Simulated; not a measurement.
Te2Pt in space group P-3m1 (No. 164; Te on 2d, Pt on 1a) under volume change, DFT-LDA with PAW potentials, shape and atoms relaxed at each volume.

| V (Å³/atom) | E − E(relaxed) (meV/atom) | P (GPa) |
|---|---|---|
| 21.611 | 53.3 | 9.12 |
| 22.323 | 21.4 | 5.33 |
| 23.036 | 4.7 | 2.27 |
| 23.748 | 0.0 | 0.00 |
| 24.461 | 3.8 | -1.63 |
| 25.173 | 13.7 | -2.74 |
| 25.886 | 27.5 | -3.42 |

**Question.** What does a third-order Birch–Murnaghan fit give for V₀, B₀ and B′?

**Answer.** V₀ = 23.76 Å³/atom, B₀ = 62.7 GPa, B′ = 9.6.

Symmetry was held in the LDA relaxation; of distortions, only those at the zone centre were tested. No spin polarisation was allowed. A crystal of weakly bound layers computed without a dispersion correction: the cell and the soft elastic constants depend strongly on that. Spin–orbit coupling is left out wherever it is not named.

Potentials: the later of the program's two PAW sets.
